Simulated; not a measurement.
## TaRe: what symmetry allows forces and stress to be

```yaml
crystal:
  lattice:
    - [1.61958, -2.26885, 0.00000]
    - [1.61958, 2.26885, 0.00000]
    - [0.00000, 0.00000, 4.56653]
  atoms:
    - { symbol: Ta, position: [0.48690, 0.51310, 0.50000] }
    - { symbol: Re, position: [0.01310, 0.98690, 0.00000] }
```

Computed with DFT PBEsol, scalar-relativistic, plane waves, PAW.

Cutoff 420 eV; k points 16×16×10 on the computed 2-atom cell (Γ-centred); Gaussian smearing, width 0.10 eV; no spin polarisation.

This distorted cell has space group Amm2, with 4 operations.

Question: Without a calculation: in which directions can each atom feel a force?

Answer: A force must be left unchanged by every operation that keeps its atom in place, so it lies in the space that those operations leave fixed. Atoms that the group maps onto each other feel forces of one size.
```csv
atom,site symmetry,operations at the site,equivalent to atom,allowed force (Cartesian)
Ta1,mm2,4,1,"along (0.00, 1.00, 0.00)"
Re2,mm2,4,2,"along (0.00, 1.00, 0.00)"
```

That leaves 2 independent force components of 6, tied by 1 condition that the forces sum to zero, so 1 remains. A relaxation in this cell that keeps the symmetry moves the atoms in these directions alone.

Question: And the stress tensor?

Answer: It must be invariant under the point group, which leaves 3 independent components: yz, xz, xy vanish.

Question: Do the computed values obey this?

Answer: Yes. Forces (eV/Å):
```
Ta1  0.000 -0.702  0.000
Re2  0.000  0.702  0.000
```

Stress (GPa, compression positive, xx yy zz yz xz xy): -15.69 -10.18 -16.37 0.00 0.00 0.00. The program imposes the same operations on density, forces and stress, so this confirms the analysis and is no independent test of the calculation.

Spin–orbit coupling is left out, which can shift energies with elements as heavy as these.

The PBEsol single point behind this (2 atoms in its input) took 24 s (wall time) on one thread (processor not recorded). The command was `dft run input.yaml --threads 1 --pin off --max-ram 1331MiB --backend cpu --events-out ev --progress --plain --runs-dir out`. The program was a development build.
